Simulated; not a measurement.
NiTe:
```
CELL_PARAMETERS angstrom
      4.02962     0.00000     0.00000
     -2.01481     3.48976     0.00000
      0.00000     0.00000     5.29044
ATOMIC_POSITIONS crystal
  Ni 0.00000 0.00000 0.00000
  Ni 0.00000 0.00000 0.50000
  Te 0.33333 0.66667 0.25000
  Te 0.66667 0.33333 0.75000
```

Relaxed with PBE. Special points in fractions of this cell's reciprocal vectors: Γ (0.000, 0.000, 0.000); M (0.500, 0.000, 0.000); K (0.333, 0.333, 0.000); A (0.000, 0.000, 0.500); L (0.500, 0.000, 0.500); H (0.333, 0.333, 0.500).

Task: List the band energies nearest the Fermi level at these points for the unnamed program at the PBE level (PAW).

Result: In eV from the Fermi level; about four levels below and three above (degenerate sets whole), none deeper than 8.9 eV; points with the same levels are listed once.

| k | below | above |
|---|---|---|
| Γ | -1.18 -1.18 -1.09 -1.09 -0.13 | 1.24 1.24 1.30 |
| M | -1.48 -1.25 -1.17 -0.93 | 0.52 2.05 2.90 |
| K | -0.96 -0.96 -0.30 -0.30 | 2.22 5.59 6.98 6.98 |
| A | -1.89 -1.89 -1.89 -1.89 -1.28 -1.28 | 0.70 0.70 0.70 0.70 |
| L | -1.66 -1.66 -0.46 -0.46 | 0.36 0.36 3.56 3.56 |
| H | -1.39 -1.39 -1.27 -1.27 | 2.10 2.10 5.61 5.61 |

Space group P6_3/mmc (NiAs type). The workflow started from an entry of the Crystallography Open Database (COD). Its standing as an ambient phase is unchecked. The PBE relaxation kept the symmetry of its start; its stability against distortions is not shown here. The workflow began spin-polarised and lost its moments. Spin–orbit coupling is left out wherever it is not named.

Potentials: the later of the program's two PAW sets.
